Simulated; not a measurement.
TiO2 (anatase)

```yaml
crystal:
  lattice:
    - [-1.88487, 1.88487, 4.77774]
    - [1.88487, -1.88487, 4.77774]
    - [1.88487, 1.88487, -4.77774]
  atoms:
    - { symbol: Ti, position: [0.50000, 0.50000, 0.00000] }
    - { symbol: Ti, position: [0.25000, 0.75000, 0.50000] }
    - { symbol: O, position: [0.29253, 0.29253, 0.00000] }
    - { symbol: O, position: [0.04253, 0.54253, 0.50000] }
    - { symbol: O, position: [0.45747, 0.95747, 0.50000] }
    - { symbol: O, position: [0.70747, 0.70747, 0.00000] }
```

Scan: atom 6 (O, nearest neighbour Ti at 1.928 Å; its periodic images, 3.77 Å or more away, move with it) is displaced along Cartesian [111], direction (0.577, 0.577, 0.577) in Cartesian axes, by s. The other atoms stay.

Computed with PBEsol (plane waves to 420 eV, PAW, scalar-relativistic). k mesh 10×10×10 (Γ-centred), Fermi-Dirac smearing 0.05 eV. The energy includes the smearing's −TS. Compression counts positive. The PAW data are the program's earlier set. TiO2 is run without spin polarisation. TiO2 was relaxed with its symmetry unable to fall. The zero of ΔE is the undisplaced structure.

```csv
s (Å),ΔE (meV/cell),P (GPa)
-0.190,195.0,2.75
-0.152,123.5,2.01
-0.114,…,1.36
-0.076,30.2,…
-0.038,7.5,0.35
0.000,0.0,0.00
0.038,7.3,-0.24
0.076,28.9,…
0.114,64.6,…
0.152,114.0,…
0.190,177.2,-0.08
```

### Question
Complete the blanks.

### Answer

- -0.114, ΔE (meV/cell): 68.7
- -0.076, P (GPa): 0.80
- 0.076, P (GPa): -0.37
- 0.114, P (GPa): -0.39
- 0.152, P (GPa): -0.29

(A displaced cell: forces are minus the slopes of the energy, force constants its curvatures, and phonons follow from these.)
